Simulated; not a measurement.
Pd$_{3}$Au (Cu3Au type, Pm-3m) is relaxed with the unnamed program at the PBE level (PAW). What lattice parameters of the conventional cell result?

a = 3.995 Å.

The workflow started from a Materials Project entry (that database holds measured and hypothetical structures alike); the Crystallography Open Database copy checked does not list it. With Pd and Au taken as one species the cell has the higher symmetry Fm-3m, so it may be an ordered model of a mixed-site phase. Its standing as an ambient phase is unchecked. The cell was relaxed with PBE under the symmetry of its start; its stability against distortions is not shown here. No spin polarisation was allowed. Spin–orbit coupling is left out wherever it is not named.

Potentials: the later of the program's two PAW sets.
